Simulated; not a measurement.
ZnO:
```cif
data_OZn
_chemical_formula_sum 'O1 Zn1'
_space_group_name_H-M_alt 'P 1'
_space_group_IT_number 1
_cell_length_a 3.06165
_cell_length_b 3.06165
_cell_length_c 3.06165
_cell_angle_alpha 60.000
_cell_angle_beta 60.000
_cell_angle_gamma 60.000
loop_
_space_group_symop_operation_xyz
  'x, y, z'
loop_
_atom_site_label
_atom_site_type_symbol
_atom_site_fract_x
_atom_site_fract_y
_atom_site_fract_z
_atom_site_occupancy
O1 O 0.00000 0.00000 0.00000 1
Zn1 Zn 0.50000 0.50000 0.50000 1
```

Relaxed with PBE. Independent-particle spectrum: no excitons, no local fields, no scissors shift; 0.1 eV broadening; ε₁ of the summed bands alone.

Q: Tabulate the dielectric function from the unnamed program at the PBE level (PAW).

A: 

```tsv
E (eV)	ε₁ xx	ε₂ xx
0.0	5.39	0.00
0.3	5.41	0.00
0.6	5.45	0.00
0.9	5.53	0.00
1.2	5.66	0.00
1.5	5.87	0.00
1.8	6.25	0.00
2.1	6.94	0.69
2.4	6.70	1.35
2.7	6.49	1.72
3.0	6.32	2.00
3.3	6.17	2.24
3.6	6.02	2.47
3.9	5.88	2.68
4.2	5.75	2.86
4.5	5.66	3.03
4.8	5.63	3.24
5.1	5.69	3.57
5.4	5.52	4.68
5.7	4.19	4.46
6.0	3.99	3.90
6.3	4.29	3.51
6.6	5.49	3.41
6.9	6.40	6.81
7.2	1.86	7.91
7.5	0.42	5.97
7.8	0.12	4.37
8.1	0.54	3.22
8.4	1.44	2.78
8.7	1.79	2.92
9.0	2.18	3.18
9.3	2.03	3.67
9.6	1.47	3.82
9.9	1.01	3.55
10.2	0.79	2.90
10.5	1.12	2.44
10.8	1.54	2.25
11.1	2.02	2.32
11.4	2.49	2.66
11.7	2.65	3.56
12.0	1.95	3.73
```

Q: From ε at 3.9 eV (xx: 5.88 + 2.68i), find n, k, the normal reflectivity and the absorption coefficient.

A: n = 2.48, k = 0.539, R = 20 %, α = 2kE/ħc = 210000 cm⁻¹.

With all bands, ε∞ without local fields is 5.61. DFPT, with local fields, gives 5.56.

Space group Fm-3m (rock salt). This is a known high-pressure phase of the composition, computed here at zero pressure and temperature. The PBE relaxation kept the symmetry of its start; phonons on a q-mesh show no instability. The volume moved by 21 % from the start of the relaxation.

Potentials: the later of the program's two PAW sets.
